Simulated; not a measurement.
Starting cell, ZrN (rock salt):

```
ZrN
1.0
    0.00000     4.59522     4.59522
    2.29761     2.29761     4.59522
    2.29761     2.29761     0.00000
N Zr
2 2
Direct
  0.00000   0.00000   0.00000
  0.50000   0.00000   0.00000
  0.00000   0.50000   0.50000
  0.50000   0.50000   0.50000
```

A phonon eigenvector at X = (0.5, 0.5, 0.0) is frozen into this cell: atom i moves by Q times the vector below, so Q is the largest atomic displacement, in Å. The cell is held. (q is in reciprocal vectors of the primitive cell; the cell shown is doubled to hold the pattern.)

```tsv
atom	x	y	z
N1	0.000	0.000	0.383
N2	0.000	0.000	-0.383
Zr3	0.000	0.000	1.000
Zr4	0.000	0.000	-1.000
```

The numbers are results of PBE (plane waves to 420 eV, PAW, scalar-relativistic), not measurements. k mesh 17×17×17 (Γ-centred), Fermi-Dirac smearing 0.05 eV. Energies are smeared free energies. With partly filled bands, energies and forces of such displacements shift with the k mesh and the smearing. The PAW data are the program's earlier set. ZrN is run without spin polarisation. ZrN was relaxed with its symmetry unable to fall. The zero of ΔE is the undisplaced structure. The last digit holds for this mesh only.

| Q (Å) | ΔE (meV/cell) |
|---|---|
| -0.2800 | 1527.0 |
| -0.2333 | 1025.0 |
| -0.1867 | withheld |
| -0.1400 | 353.1 |
| -0.0933 | 155.5 |
| -0.0467 | 38.7 |
| 0.0000 | 0.0 |
| 0.0467 | 38.7 |
| 0.0933 | 155.5 |
| 0.1400 | 353.1 |
| 0.1867 | withheld |
| 0.2333 | 1025.0 |
| 0.2800 | 1527.0 |

Fit an even polynomial form (powers 2, 4, 6) to the given rows and predict ΔE at Q = 0.1867.

Least squares on the 11 given rows: ΔE = (17650)·Q² + (17880)·Q⁴ + (68440)·Q⁶, in meV/cell with Q in Å; root-mean-square residual 0.30 meV/cell. At 0.1867 the fit gives 639.8 meV/cell; the calculation gives 637.8 meV/cell, so the interpolation is off by 2.0 (+0.3 %). The quadratic term alone would give 615.2 meV/cell.

(A displaced cell: forces are minus the slopes of the energy, force constants its curvatures, and phonons follow from these.)
